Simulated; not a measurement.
Input:

Input:
```yaml
crystal:
  lattice:
    - [0.0, 2.5579405831, 2.5579405831]
    - [2.5579405831, 0.0, 2.5579405831]
    - [2.5579405831, 2.5579405831, 0.0]
  atoms:
    - { symbol: Zr, position: [0.0, 0.0, 0.0] }
    - { symbol: O, position: [0.25, 0.25, 0.25] }
    - { symbol: O, position: [0.75, 0.75, 0.75] }
kpoints:
  mp_grid: { grid: [9, 9, 9] }
basis: { xc_grid: 2 }
hamiltonian:
  xc: pbe
  pseudopotentials: { kind: paw }
scf:
  occupations: { method: gaussian, width: 0.01 }
relax:
  f_tol: 0.002
  max_steps: 60
  cell: { stress_tol: 0.03 }
output: { eigenvalues: true }
```

Output (shortened):

```
Pseudopotential: Zr, paw, valence charge 12
Pseudopotential: O, paw, valence charge 6
Functional definition: PBE
Crystal: 3 atoms, lattice volume = 33.474 Å³
Basis set: ecut = 420 eV, 645 PW (Γ), exchange–correlation on 50×50×50 points (8 copies of the dense FFT grid, shifted against one another)
Bands: 16, of which v1, the nominal top of the filled ones, is band 12 counted from 1 (11 counted from 0)
Symmetry: 48 space group operations
Space group: Fm-3m (ITA 225), of the structure as read, at distance tolerance 3.2e-5 Å
k-points: 35 of 729
SCF iter   1: F=—  HF=-5323.820330 eV  |F-HF|=—  |Δ(HF+E_count)|=         —  Δρ=2.20e-3  dr2=1.15e-3  ethr=1.77e-3  ⟨swp⟩=6.1  Hψ=2658  notcnv=0
preconditioner: auto → none
SCF iter   2: F=—  HF=-5323.820199 eV  |F-HF|=—  |Δ(HF+E_count)|=   1.30e-4  Δρ=1.56e-3  dr2=6.63e-4  ethr=4.78e-6  ⟨swp⟩=2.1  Hψ=1397  notcnv=0
SCF iter   3: F=—  HF=-5323.820062 eV  |F-HF|=—  |Δ(HF+E_count)|=   1.38e-4  Δρ=5.69e-4  dr2=1.77e-5  ethr=2.76e-6  ⟨swp⟩=2.0  Hψ=911  notcnv=0
SCF iter   4: F=—  HF=-5323.820215 eV  |F-HF|=—  |Δ(HF+E_count)|=   1.53e-4  Δρ=1.68e-4  dr2=1.67e-6  ethr=7.38e-8  ⟨swp⟩=2.0  Hψ=927  notcnv=0
iter 5 did not close the SCF: its close was put off for the readings that it lacked (scf_convergence_deferred on its scf_iter line)
SCF iter   5: F=-5323.820222 eV  HF=-5323.820222 eV  |F-HF|=3.94e-8  |Δ(HF+E_count)|=   7.61e-6  Δρ=1.27e-5  dr2=1.57e-8  ethr=6.94e-9  ⟨swp⟩=2.0  Hψ=997  notcnv=0
SCF iter   6: F=-5323.820222 eV  HF=-5323.820222 eV  |F-HF|=8.48e-10  |Δ(HF+E_count)|=   4.77e-8  Δρ=2.57e-6  dr2=1.44e-9  ethr=6.54e-11  ⟨swp⟩=2.0  Hψ=2004  notcnv=0
SCF 1 converged in 6 iterations: F = -5323.820222 eV  dr2 = 1.44e-9
relax step   1: F+E_penalty+E_count = -5323.82022218 eV  Δ(F+E_penalty+E_count) = +0.000e0 eV  max|allowed force component| = 4.626e-18 eV/Å  Δτ_max = 0.0000 Å  P = -0.004 GPa  Ω = 33.474 Å³  (6 SCF iters, dr2 threshold 1.00e-7 eV, accepted)
Crystal: 3 atoms, lattice volume = 33.474 Å³
iter 1 solved again at ethr=4.49e-8 eV; its pass at ethr=3.10e-3 eV (dr2=1.08e-5 eV) is discarded
SCF iter   1: F=—  HF=-5323.820113 eV  |F-HF|=—  |Δ(HF+E_count)|=         —  Δρ=4.33e-6  dr2=3.37e-9  ethr=4.49e-8  ⟨swp⟩=3.3  Hψ=4387  notcnv=0
preconditioner: auto → none
SCF iter   2: F=—  HF=-5323.820222 eV  |F-HF|=—  |Δ(HF+E_count)|=   1.09e-4  Δρ=6.69e-6  dr2=1.36e-8  ethr=1.40e-11  ⟨swp⟩=3.0  Hψ=1397  notcnv=0
SCF iter   3: F=—  HF=-5323.820222 eV  |F-HF|=—  |Δ(HF+E_count)|=   2.46e-9  Δρ=3.02e-6  dr2=2.26e-9  ethr=1.40e-11  ⟨swp⟩=2.0  Hψ=796  notcnv=0
SCF iter   4: F=—  HF=-5323.820222 eV  |F-HF|=—  |Δ(HF+E_count)|=  1.00e-10  Δρ=1.60e-6  dr2=5.70e-10  ethr=9.42e-12  ⟨swp⟩=1.5  Hψ=583  notcnv=0
SCF iter   5: F=—  HF=-5323.820222 eV  |F-HF|=—  |Δ(HF+E_count)|=  1.19e-10  Δρ=6.23e-7  dr2=8.92e-11  ethr=2.38e-12  ⟨swp⟩=2.3  Hψ=697  notcnv=0
SCF iter   6: F=—  HF=-5323.820222 eV  |F-HF|=—  |Δ(HF+E_count)|=  1.64e-11  Δρ=2.29e-7  dr2=1.15e-11  ethr=1.00e-12  ⟨swp⟩=1.0  Hψ=560  notcnv=0
SCF iter   7: F=-5323.820222 eV  HF=-5323.820222 eV  |F-HF|=0.00e0  |Δ(HF+E_count)|=  2.73e-12  Δρ=1.03e-8  dr2=9.84e-15  ethr=1.00e-12  ⟨swp⟩=5.0  Hψ=2144  notcnv=0
SCF 2 converged in 7 iterations: F = -5323.820222 eV  dr2 = 9.84e-15
relax step   2: F+E_penalty+E_count = -5323.82022218 eV  Δ(F+E_penalty+E_count) = -7.967e-10 eV  max|allowed force component| = 3.277e-18 eV/Å  Δτ_max = 0.0000 Å  P = -0.004 GPa  Ω = 33.474 Å³  stress off target by 3.54e-3 GPa  SCF on the basis re-selected at …
basis re-selected at this cell: Δ(F+E_penalty+E_count) = -7.967e-10 eV, ΔP = +0.000 GPa vs the last step
the relaxation is at rest under the 48 symmetry operations that the run kept from its start: a minimum is not shown …
SCF converged after 7 iterations
Free energy (F): -5323.820222 eV
Harris-Foulkes:  -5323.820222 eV  (|F-HF|=0.00e0)
Internal energy: -5323.820222 eV  (E = F + TS)
E sigma→0 (E₀):  -5323.820222 eV
Fermi energy:    13.540253 eV
--- Per-component energies (eV) ---
  E_band       = -66.664281
  E_kinetic    = 686.591593
  E_local      = -1151.696713  (includes V_loc(G=0)·N_el)
  E_nonlocal   = 171.099861
  E_hartree    = 379.858411
  E_xc         = -311.769212
  E_vxc        = -382.579805  (∫ρ·V_xc dr)
  E_paw        = -3268.711254  (= ΣΔE_a)
  E_vpaw       = -149.801027  (= ΣTr[D̂ρ^β])
  E_aug_tail   = 0.004986  (compensation charges beyond the density's cutoff)
  E_ewald      = -1829.197895
  E_smearing   =  0.000000  (= −TS)
  E_closure    = 0.000000  (closes the sum)
  Σ components = -5323.820222   (vs F -5323.820222, Δ=0.00e0)
  [band-id]    e_kinetic+e_local+e_nonlocal+2·e_hartree+e_vxc+e_vpaw+e_augmentation_tail = -66.664283   (vs E_band -66.664281, Δ=-1.64e-6)
--- Forces (eV/Å), atoms counted from 1 ---
  atom   1  Zr     0.00000000     0.00000000     0.00000000
  atom   2  O      0.00000000     0.00000000     0.00000000
  atom   3  O      0.00000000     0.00000000     0.00000000
  max |Σ_I F_I| component: 4.34e-18 eV/Å
--- Stress (GPa, compression-positive) ---
       -0.003538       0.000000       0.000000
        0.000000      -0.003538       0.000000
        0.000000       0.000000      -0.003538
  P = ⅓ Tr σ = -0.0035 GPa (-0.035 kbar)
--- Band table (eV; the first three rows and the last of 35) ---
  k-point 0: bands = ["-36.2477", "-14.0646", "-14.0646", "-14.0646", "-6.2188", "-3.7142", "6.7627", "6.7627", "6.7627", "11.3787", "11.3787", "11.3787", "15.2234", "15.2234", "18.3732", "21.0869"]
  k-point 1: bands = ["-36.2426", "-14.1476", "-14.0724", "-14.0724", "-6.0522", "-3.8357", "6.8803", "6.8803", "7.0877", "11.0823", "11.1568", "11.1568", "15.4493", "15.4493", "18.7684", "20.6643"]
  k-point 2: bands = ["-36.2299", "-14.3465", "-14.0919", "-14.0919", "-5.6603", "-4.0866", "7.1835", "7.1835", "7.8983", "10.4469", "10.7239", "10.7239", "15.8306", "15.8306", "18.8061", "20.5396"]
  k-point 34: bands = ["-36.1911", "-14.5483", "-14.4460", "-14.2216", "-4.5741", "-4.4938", "7.1180", "7.5177", "9.2846", "9.6941", "10.6507", "11.5650", "16.2100", "16.3937", "18.0440", "18.2474"]
--- Relaxed structure (1 steps of the walk, 1 accepted, 1 SCFs on fresh bases) ---
  F+E_penalty+E_count = -5323.82022218 eV   max|allowed force component| = 3.277e-18 eV/Å   (the final SCF, on the basis selected at the relaxed cell)
  cell:  # Å, volume = 33.4735 Å³
    - [0.0, 2.5579405831, 2.5579405831]
    - [2.5579405831, 0.0, 2.5579405831]
    - [2.5579405831, 2.5579405831, 0.0]
  atoms:
    - { symbol: Zr, position: [0.0, 0.0, 0.0] }
    - { symbol: O, position: [0.25, 0.25, 0.25] }
    - { symbol: O, position: [0.75, 0.75, 0.75] }
```

Cost: around 4 core-seconds (rough) on shared cores.

This is a known high-temperature phase of the composition, computed here at zero pressure and temperature. Symmetry was held in the PBE relaxation; its stability against distortions is not shown here. No spin polarisation was allowed. Scalar-relativistic: spin–orbit coupling is off unless named, which matters more the heavier the elements.

Potentials: the later of the program's two PAW sets.

The program is a plane-wave DFT code.
